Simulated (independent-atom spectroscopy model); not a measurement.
Simulated: angle-resolved photoelectron peak ratio of a uniform film on a substrate, with effective attenuation lengths from TPP-2M inelastic mean free paths (nominal band gaps) corrected for elastic scattering by the single-scattering albedo, Dirac-Hartree-Slater cross sections, magic-angle geometry in the dipole approximation. Angles are from the surface normal. Film InP (4.73 g/cm³) on Si (2.33 g/cm³), photon energy 9251.7 eV, peaks In 2p3/2 (film) and Si 1s (substrate).

Attenuation lengths: 8.55 nm for the film peak in the film, 11.1 nm for the substrate peak in the film and 12.1 nm in the substrate.

Task: The model is R = R∞·[1 − exp(−d/(L_f cos θ))]/exp(−d/(L_s cos θ)), with L_f and L_s the lengths of the film and substrate peaks in the film, and R∞ = 1.673 the ratio of the two bulk signals. How thick is the film?

```
emission angle (°)  film/substrate ratio
                 0                 0.196
                10                 0.199
                20                 0.209
                30                 0.227
                40                 0.258
                45                 0.281
                50                 0.310
                55                 0.350
```

Result: d = 0.97 nm. At normal emission 1 − exp(−d/L_f) = 0.107 and exp(−d/L_s) = 0.916, which gives R ≈ 0.196.
